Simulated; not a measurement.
# How far is this Zr3Si2 from the hull?

Computed with DFT PBE, scalar-relativistic, plane waves, PAW. Settings: cutoff 420 eV, Γ-centred meshes spaced at most about 0.3 Å⁻¹, and about 0.25 Å⁻¹ or finer for metals (2π included), Gaussian smearing. No spin polarisation.

Energies over the elements count from the elements' standard structures at the same level, with no fitted energy shifts.

All energies are static (0 K, no zero-point motion).

The competitors are the elements and 7 reference phases of this chemical system (from databases or known types: Zr2Si, Zr3Si, Zr3Si2, Zr5Si3, Zr5Si4, ZrSi, ZrSi2), relaxed at the same level; other known phases may be missing.

The candidate was reached from: a relaxed cell, shaken at random and relaxed again.

```
CELL_PARAMETERS angstrom
-1.62519 1.62519 9.16079
1.62519 -1.62519 9.16079
1.62519 1.62519 -9.16079
ATOMIC_POSITIONS crystal
Zr 0.50000 0.50000 0.00000
Zr 0.12437 0.12437 0.00000
Zr 0.87563 0.87563 0.00000
Si 0.71934 0.71934 0.00000
Si 0.28066 0.28066 0.00000
```

Question: Is it stable, and against what?

Answer: Not the lowest form: another structure of the same formula lies lower. Its formation energy is -0.214 eV/atom. The lowest competing phase at this composition is this:

```csv
phase,space group,source,share of atoms,ΔE_f (eV/atom)
Zr3Si2,P4/mbm (No. 127),Materials Project,1.0000,-0.897
```

The candidate lies 0.68 eV/atom above this phase. The candidate matches no cell in the subsets of the Crystallography Open Database and the Materials Project at hand. The margin is far too high for a likely synthesis.
